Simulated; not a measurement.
TaAl3N4 and its competing phases

The calculation used an electronic-structure code, DFT PBE, scalar-relativistic, plane waves, PAW. Settings: cutoff 420 eV, Γ-centred meshes spaced at most about 0.3 Å⁻¹, and about 0.25 Å⁻¹ or finer for metals (2π included), Gaussian smearing. No spin polarisation.

The zero of energy is the elements' standard structures at the same level (N₂ as a molecule); no fitted shifts are applied.

All energies are static (0 K, no zero-point motion). Spin–orbit coupling, which can matter for Ta, is left out.

The competitors are the elements and 10 reference phases of this chemical system (from databases or known types, among them AlN, Ta2Al, Ta2N, Ta3N, Ta3N5, Ta4N3, Ta4N5, Ta5N6), relaxed at the same level; other known phases may be missing.

The candidate was reached from: Ta and Al ordered on tungsten carbide sites.

```cif
data_structure
_symmetry_space_group_name_H-M 'P-6m2'
_symmetry_Int_Tables_number 187
_cell_length_a 2.8799
_cell_length_b 2.8799
_cell_length_c 10.6585
_cell_angle_alpha 90.000
_cell_angle_beta 90.000
_cell_angle_gamma 120.000
_cell_volume 76.55
loop_
_atom_site_label
_atom_site_type_symbol
_atom_site_symmetry_multiplicity
_atom_site_Wyckoff_symbol
_atom_site_fract_x
_atom_site_fract_y
_atom_site_fract_z
_atom_site_occupancy
Ta1 Ta 1 a 0.00000 0.00000 0.00000 1
Al1 Al 2 g 0.00000 0.00000 0.25738 1
Al2 Al 1 b 0.00000 0.00000 0.50000 1
N1 N 2 i 0.66667 0.33333 0.86321 1
N2 N 2 i 0.66667 0.33333 0.37819 1
```

**Question.** Into what would it decompose?

**Answer.** Its formation energy is -0.696 eV/atom. The lowest competing mixture at this composition is this:

```csv
phase,space group,source,share of atoms,ΔE_f (eV/atom)
AlN,P6_3mc (No. 186),COD,0.7500,-1.368
TaN,P-62m (No. 189),Materials Project,0.2500,-1.164
```

The mixture lies at -1.317 eV/atom, and the candidate lies 0.62 eV/atom above it. The candidate matches no cell in the subsets of the Crystallography Open Database and the Materials Project at hand. The margin is far too high for a likely synthesis.
